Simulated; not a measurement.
A generated cell, not matched to a known phase here, of SrO2: Cmcm (No. 63), oS12; a = 4.331 Å, b = 6.472 Å, c = 6.478 Å, α = 90.00°, β = 90.00°, γ = 90.00°; Sr 4c (0.000, 0.282, 0.250); O 8e (0.173, 0.000, 0.000). The numbers are results of r2SCAN (plane waves to 500 eV, PAW, scalar-relativistic), not measurements. Element references, the lowest calculated here: Sr (Fmmm, a slightly distorted fcc cell), O (C2/m, ferromagnetic, forced by one molecule a cell; α-O2 is antiferromagnetic); gases are represented by their molecular solids.

Total energies (eV/atom, σ → 0; comparable only within this code, potentials and settings):

```tsv
phase	E (eV/atom)
SrO2 (Cmcm)	-1564.427
Sr (Fmmm)	-3555.113
O (C2/m)	-566.007
SrO (Fm-3m)	-2063.528
```

Task: What is the formation energy of this Cmcm form of SrO2 from the elements?

Result: E_f = -1564.427 − [1 × (-3555.113) + 2 × (-566.007)] / 3 = -2.05 eV/atom (-6.2 eV per formula unit).

A lower structure of this composition may exist.

Static energies, no anion corrections, no zero-point energy. Values are rounded to 0.01 eV/atom. Not shown to be the ambient phase of their composition (a lower form may be missing, and a cell relaxed within its start's symmetry can be a saddle point): SrO2 (Cmcm). The compounds carry no spin polarisation.
